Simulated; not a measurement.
Which structure for AcS?

All numbers are results of PBE, scalar-relativistic (spin polarisation where moments were expected) in a plane-wave PAW code at 600 eV, Gaussian smearing of 0.05 eV, not measurements.

7 relaxed cells of AcS are compared, each from another structure type and at zero pressure. Energies are at 0 K and, with meshes that differ between cells, good to about 5 meV/atom.

**Question.** Which of these relaxed cells, the lowest five of the 7, lies lowest?
A. Space group P4_2/mmc. Conventional cell: a = 4.534 Å, b = 4.534 Å, c = 7.536 Å, α = 90.00°, β = 90.00°, γ = 90.00°. Ac (atom 1) is surrounded by 4 S at 2.95 Å. S (atom 3) is surrounded by 4 Ac at 2.95 Å.
B. Space group Pm-3m. The conventional cell has a = 3.713 Å, b = 3.713 Å, c = 3.713 Å, α = 90.00°, β = 90.00°, γ = 90.00°. Around Ac (atom 1) lie 8 S at 3.22 Å. Around S (atom 2) lie 8 Ac at 3.22 Å.
C. Space group P-6m2. The conventional cell has a = 4.096 Å, b = 4.096 Å, c = 3.989 Å, α = 90.00°, β = 90.00°, γ = 120.00°. Around Ac (atom 1) lie 6 S at 3.09 Å. Around S (atom 2) lie 6 Ac at 3.09 Å.
D. Space group P6_3/mmc. The conventional cell has a = 4.268 Å, b = 4.268 Å, c = 7.283 Å, α = 90.00°, β = 90.00°, γ = 120.00°. Around Ac (atom 1) lie 6 S at 3.06 Å. S (atom 3) has 6 Ac at 3.06 Å as nearest neighbours.
E. Space group Fm-3m. Conventional cell: a = 6.091 Å, b = 6.091 Å, c = 6.091 Å, α = 90.00°, β = 90.00°, γ = 90.00°. Around Ac (atom 1) lie 6 S at 3.05 Å. S (atom 2) has 6 Ac at 3.05 Å as nearest neighbours.

**Answer.** E. It is the rocksalt start (final group Fm-3m); the next lies 54 meV/atom higher.

```
     start  final group  ΔE (meV/atom)  V (Å³/atom)  gap (eV)  B0 (GPa)  unlike neighbours of Ac  their mean distance (Å)
  rocksalt        Fm-3m              0        28.25     metal        74                        6                     3.05
  antiNiAs     P6_3/mmc             54        28.73     metal        67                        6                     3.06
   WC-type        P-6m2            224        28.99     metal        61                        6                     3.09
 CsCl-type        Pm-3m            330        25.59     metal        69                        8                     3.22
  PtS-type     P4_2/mmc            386        38.73     metal        42                        4                     2.95
zincblende        F-43m            471        38.71     metal        45                        4                     2.93
 PbO-type¶       P4/nmm            500        42.94     metal        20                        4                     2.92
```

Unlike neighbours are counted within 20 % of the shortest unlike distance from the first Ac site.

The lowest is the rocksalt start (final group Fm-3m), 54 meV/atom under the antiNiAs start (final group P6_3/mmc); for scale, kT at 300 K is 26 meV. The bonds lengthen as the coordination of Ac rises (2.94 Å with 4 neighbours, a mean of 2 cells, 3.07 Å with 6 neighbours, a mean of 3 cells, 3.22 Å with 8 neighbours; cells marked ¶ left out), since the same electrons are shared among more bonds, and yet the volume falls (38.7, 28.7, 25.6 Å³/atom), because higher coordination packs the atoms more densely.

The candidates were built on structure types; other structures may lie lower still. ¶ A cell of separate layers, chains or molecules: without a dispersion correction their spacing is ill-determined, and with it the volume and the energy against dense forms. Spin–orbit coupling is left out, which matters for the heaviest elements here.

All runs used the PAW datasets of the set soft_2.

Wall time of the runs with 2 to 4 atoms in the input, where recorded: PBE single point (28 runs), 2.8 s to 3.7 min each; PBE fixed-volume relaxation (25 runs), 36 s to 4 min each. They ran on 2 threads of Arm Neoverse V1 (where recorded). Each time covers all that its run computed. Some hosts were shared, so the times are rough. The program was a development build.
